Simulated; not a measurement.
A run. Input:

Input:
```yaml
crystal:
  lattice:
    - [2.8230405353, 1.629883213, 4.0303289798]
    - [-2.8230405353, 1.629883213, 4.0303289798]
    - [0.0, -3.259766426, 4.0303289798]
  atoms:
    - { symbol: B, position: [0.5, 0.5, 0.5] }
    - { symbol: B, position: [0.8034261436, 0.3185322577, 0.8034261436] }
    - { symbol: B, position: [0.1965738564, 0.6814677423, 0.1965738564] }
    - { symbol: B, position: [0.8034261436, 0.8034261436, 0.3185322577] }
    - { symbol: B, position: [0.1965738564, 0.1965738564, 0.6814677423] }
    - { symbol: B, position: [0.3185322577, 0.8034261436, 0.8034261436] }
    - { symbol: B, position: [0.6814677423, 0.1965738564, 0.1965738564] }
    - { symbol: B, position: [0.007765345, 0.3239718214, 0.007765345] }
    - { symbol: B, position: [0.992234655, 0.6760281786, 0.992234655] }
    - { symbol: B, position: [0.007765345, 0.007765345, 0.3239718214] }
    - { symbol: B, position: [0.992234655, 0.992234655, 0.6760281786] }
    - { symbol: B, position: [0.3239718214, 0.007765345, 0.007765345] }
    - { symbol: B, position: [0.6760281786, 0.992234655, 0.992234655] }
    - { symbol: C, position: [0.6188504023, 0.6188504023, 0.6188504023] }
    - { symbol: C, position: [0.3811495977, 0.3811495977, 0.3811495977] }
kpoints:
  mp_grid: { grid: [9, 9, 9] }
hamiltonian:
  xc: r2scan
  pseudopotentials: { kind: paw }
scf:
  occupations: { method: gaussian, width: 0.05 }
relax:
  f_tol: 0.002
  max_steps: 60
  cell: { stress_tol: 0.03 }
output: { eigenvalues: true }
```

Output (shortened):

```
Pseudopotential: B, paw, valence charge 3
Pseudopotential: C, paw, valence charge 4
Functional definition: r2SCAN
Crystal: 15 atoms, lattice volume = 111.267 Å³
Basis set: ecut = 500 eV, 2817 PW (Γ), exchange–correlation on 160×160×160 points (64 copies of the dense FFT grid, shifted against one another)
Bands: 39, of which v1, the nominal top of the filled ones, is band 24 counted from 1 (23 counted from 0)
Symmetry: 12 space group operations
Space group: R-3m (ITA 166), of the structure as read, at distance tolerance 4.8e-5 Å
k-points: 85 of 729
SCF 1 converged in 7 iterations: F = -2539.915930 eV  dr2 = 9.93e-9
relax step   1: F+E_penalty+E_count = -2539.91593037 eV  Δ(F+E_penalty+E_count) = +0.000e0 eV  max|allowed force component| = 4.218e-2 eV/Å  Δτ_max = 0.0000 Å  P = -0.021 GPa  Ω = 111.267 Å³  (7 SCF iters, dr2 threshold 1.00e-7 eV, accepted)
Crystal: 15 atoms, lattice volume = 111.279 Å³
SCF 2 converged in 3 iterations: F = -2539.916110 eV  dr2 = 5.04e-8
relax step   2: F+E_penalty+E_count = -2539.91610966 eV  Δ(F+E_penalty+E_count) = -1.793e-4 eV  max|allowed force component| = 3.256e-2 eV/Å  Δτ_max = 0.0006 Å  P = -0.034 GPa  Ω = 111.279 Å³  energy of the carried Pulay correction = -1.607e-6 eV  (3 SCF …
Crystal: 15 atoms, lattice volume = 111.288 Å³
SCF 3 converged in 5 iterations: F = -2539.916230 eV  dr2 = 9.70e-9
relax step   3: F+E_penalty+E_count = -2539.91622993 eV  Δ(F+E_penalty+E_count) = -1.203e-4 eV  max|allowed force component| = 1.407e-2 eV/Å  Δτ_max = 0.0020 Å  P = +0.026 GPa  Ω = 111.288 Å³  energy of the carried Pulay correction = -2.732e-6 eV  (5 SCF …
Crystal: 15 atoms, lattice volume = 111.290 Å³
SCF 4 converged in 5 iterations: F = -2539.916272 eV  dr2 = 1.03e-9
relax step   4: F+E_penalty+E_count = -2539.91627199 eV  Δ(F+E_penalty+E_count) = -4.206e-5 eV  max|allowed force component| = 1.392e-3 eV/Å  Δτ_max = 0.0005 Å  P = -0.006 GPa  Ω = 111.290 Å³  energy of the carried Pulay correction = -2.944e-6 eV  (5 SCF …
Crystal: 15 atoms, lattice volume = 111.290 Å³
SCF 5 converged in 4 iterations: F = -2539.916274 eV  dr2 = 1.45e-11
relax step   5: F+E_penalty+E_count = -2539.91627432 eV  Δ(F+E_penalty+E_count) = -2.332e-6 eV  max|allowed force component| = 1.374e-3 eV/Å  Δτ_max = 0.0000 Å  P = -0.006 GPa  Ω = 111.290 Å³  stress off target by 1.31e-2 GPa  SCF on the basis re-selected at …
SCF converged after 4 iterations
Stability not checked: this state was not tested for a lower state beside it, because too few of the mixer's solves of this state at the end of the SCF gave a …
Free energy (F): -2539.916274 eV
Harris-Foulkes:  -2539.916274 eV  (|F-HF|=9.09e-13)
Internal energy: -2539.912254 eV  (E = F + TS)
E sigma→0 (E₀):  -2539.914264 eV
Entropy (-TS):   -0.004021 eV (-0.268 meV/atom)
Fermi energy:    7.497956 eV
--- Per-component energies (eV) ---
  E_band       = 74.560806
  E_kinetic    = 823.367627
  E_local      = -613.803460  (includes V_loc(G=0)·N_el)
  E_nonlocal   = 201.120007
  E_hartree    = 175.911864
  E_xc         = -505.213225
  E_vxc        = -670.383345  (∫ρ·V_xc dr)
  E_paw        = -1242.725905  (= ΣΔE_a)
  E_vpaw       = -50.181451  (= ΣTr[D̂ρ^β])
  E_aug_tail   = -0.000009  (compensation charges beyond the density's cutoff)
  E_vtau       = 32.617645  (kinetic-family band-sum trace: ∫τ·v_τ [+ j·A + Jᵃ·Aᵃ] dr)
  E_ewald      = -1378.279858
  E_core_change = -0.289294  (= ΣΔE_core)
  E_smearing   = -0.004021  (= −TS)
  E_closure    = 0.000000  (closes the sum)
  Σ components = -2539.916274   (vs F -2539.916274, Δ=0.00e0)
--- Forces (eV/Å), atoms counted from 1 ---
  atom   1  B      0.00000000     0.00000000     0.00000000
  atom   2  B      0.00096668    -0.00055811    -0.00003195
  atom   3  B     -0.00096668     0.00055811     0.00003195
  atom   4  B      0.00000000     0.00111622    -0.00003195
  atom   5  B      0.00000000    -0.00111622     0.00003195
  atom   6  B     -0.00096668    -0.00055811    -0.00003195
  atom   7  B      0.00096668     0.00055811     0.00003195
  atom   8  B      0.00003876    -0.00002238    -0.00054833
  atom   9  B     -0.00003876     0.00002238     0.00054833
  atom  10  B      0.00000000     0.00004476    -0.00054833
  atom  11  B      0.00000000    -0.00004476     0.00054833
  atom  12  B     -0.00003876    -0.00002238    -0.00054833
  atom  13  B      0.00003876     0.00002238     0.00054833
  atom  14  C      0.00000000     0.00000000     0.00137388
  atom  15  C      0.00000000     0.00000000    -0.00137388
  max |Σ_I F_I| component: 1.73e-17 eV/Å
--- Stress (GPa, compression-positive) ---
       -0.013131       0.000000       0.000000
        0.000000      -0.013131       0.000000
        0.000000       0.000000       0.007527
  P = ⅓ Tr σ = -0.0062 GPa (-0.062 kbar)
--- Band table (eV; the first three rows and the last of 85) ---
  k-point 0: bands = ["-8.4707", "-5.3099", "-5.1379", "-2.8985", "-2.8985", "-2.1847", "-0.3126", "-0.3126", "0.6389", "0.7556", "0.7556", "1.8797", "2.2036", "2.2036", "2.4056", "5.1124", "5.1124", "5.6721", "6.2237", "6.3140", "6.8975", "6.8975", "7.8466", …
  k-point 1: bands = ["-8.4092", "-5.4778", "-5.1562", "-2.9176", "-2.8477", "-2.2892", "-0.1911", "-0.1600", "0.5239", "0.6649", "0.8794", "1.5144", "2.4940", "2.6215", "2.7396", "4.5955", "5.1065", "5.8817", "5.9829", "6.2944", "6.7231", "6.9952", "7.6784", …
  k-point 2: bands = ["-8.2269", "-5.8991", "-5.2066", "-2.9600", "-2.7277", "-2.4787", "-0.0347", "0.0943", "0.1789", "0.7808", "1.0429", "1.7463", "3.0024", "3.0102", "3.1840", "4.2977", "4.8426", "5.6019", "5.7200", "6.2477", "6.5490", "6.9518", "7.2276", …
  k-point 84: bands = ["-7.6183", "-6.3521", "-5.1018", "-3.8280", "-3.2047", "-3.0298", "-0.9537", "-0.7772", "0.9160", "1.7437", "2.0958", "3.0972", "3.9489", "3.9799", "4.3709", "4.7814", "4.8481", "5.0361", "5.8169", "5.8340", "6.6845", "6.9099", …
--- Relaxed structure (4 steps of the walk, 4 accepted, 1 SCFs on fresh bases) ---
  F+E_penalty+E_count = -2539.91627432 eV   max|allowed force component| = 1.374e-3 eV/Å   (the final SCF, on the basis selected at the relaxed cell)
  cell:  # Å, volume = 111.2899 Å³
    - [2.8238070317664374, 1.6303257499299106, 4.028980903252048]
    - [-2.8238070317664374, 1.6303257499299106, 4.028980903252048]
    - [0.0, -3.2606514998598213, 4.028980903252048]
  atoms:
    - { symbol: B, position: [0.49999999999999994, 0.49999999999999994, 0.49999999999999994] }
    - { symbol: B, position: [0.8034014944820195, 0.3185775859221138, 0.8034014944820194] }
    - { symbol: B, position: [0.19659850551798053, 0.6814224140778861, 0.19659850551798058] }
    - { symbol: B, position: [0.8034014944820194, 0.8034014944820194, 0.3185775859221139] }
    - { symbol: B, position: [0.19659850551798058, 0.19659850551798058, 0.681422414077886] }
    - { symbol: B, position: [0.3185775859221138, 0.8034014944820195, 0.8034014944820194] }
    - { symbol: B, position: [0.6814224140778861, 0.19659850551798053, 0.19659850551798058] }
    - { symbol: B, position: [0.007902753202641874, 0.32350899678794287, 0.00790275320264186] }
    - { symbol: B, position: [0.9920972467973582, 0.6764910032120572, 0.9920972467973582] }
    - { symbol: B, position: [0.007902753202641888, 0.007902753202641888, 0.3235089967879428] }
    - { symbol: B, position: [0.9920972467973582, 0.9920972467973582, 0.6764910032120572] }
    - { symbol: B, position: [0.32350899678794287, 0.007902753202641874, 0.00790275320264186] }
    - { symbol: B, position: [0.6764910032120572, 0.9920972467973582, 0.9920972467973582] }
    - { symbol: C, position: [0.6188085220862376, 0.6188085220862376, 0.6188085220862376] }
    - { symbol: C, position: [0.38119147791376246, 0.38119147791376246, 0.38119147791376246] }
```

Cost: very roughly 2.5 core-minutes on shared cores.

The first step of the workflow began from a Materials Project structure, measured or hypothetical; the Crystallography Open Database copy checked does not list it. Whether it is the stable phase at ambient conditions was not checked. The r²SCAN relaxation kept the symmetry of its start; whether a distortion lowers the energy is not shown.

Potentials: the later of the program's two PAW sets.

The program is a plane-wave DFT code.
